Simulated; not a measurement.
Sb$_{2}$Te$_{3}$:
```yaml
crystal:
  lattice:
    - [2.14441, 1.23807, 10.37711]
    - [-2.14441, 1.23807, 10.37711]
    - [0.00000, -2.47615, 10.37711]
  atoms:
    - { symbol: Sb, position: [0.39688, 0.39688, 0.39688] }
    - { symbol: Sb, position: [0.60312, 0.60312, 0.60312] }
    - { symbol: Te, position: [0.78463, 0.78463, 0.78463] }
    - { symbol: Te, position: [0.21537, 0.21537, 0.21537] }
    - { symbol: Te, position: [0.00000, 0.00000, 0.00000] }
```

Relaxed with r²SCAN+D4. Special points in fractions of this cell's reciprocal vectors: Γ (0.000, 0.000, 0.000); T (0.500, 0.500, 0.500); H2 (0.824, 0.176, 0.500); H0 (0.500, -0.176, 0.176); L (0.500, 0.000, 0.000); S0 (0.338, -0.338, 0.000); S2 (0.662, 0.000, 0.338); F (0.500, 0.000, 0.500).

Question: List the band energies nearest the valence-band maximum at these points for r²SCAN+D4 in a plane-wave PAW code.

Answer: In eV from the valence-band maximum; about four levels below and three above (degenerate sets whole), none deeper than 8.9 eV; points with the same levels are listed once.

| k | below | above |
|---|---|---|
| Γ | -2.08 -2.08 -1.32 -1.32 0.00 | 0.34 0.46 0.46 |
| T | -1.46 -1.46 -1.11 -0.59 | 0.69 0.73 0.73 |
| H2 | -3.22 -2.19 -1.24 -0.92 | 1.16 1.43 2.34 |
| L | -3.33 -2.44 -1.45 -0.74 | 0.55 1.03 2.42 |
| S0 | -3.45 -2.14 -1.35 -0.89 | 1.08 1.84 2.02 |
| F | -2.30 -2.03 -1.79 -1.26 | 0.82 1.25 1.67 |

Space group R-3m. The cell was relaxed with r²SCAN+D4 under the symmetry of its start. Spin–orbit coupling is left out wherever it is not named.

Potentials: the later of the program's two PAW sets.
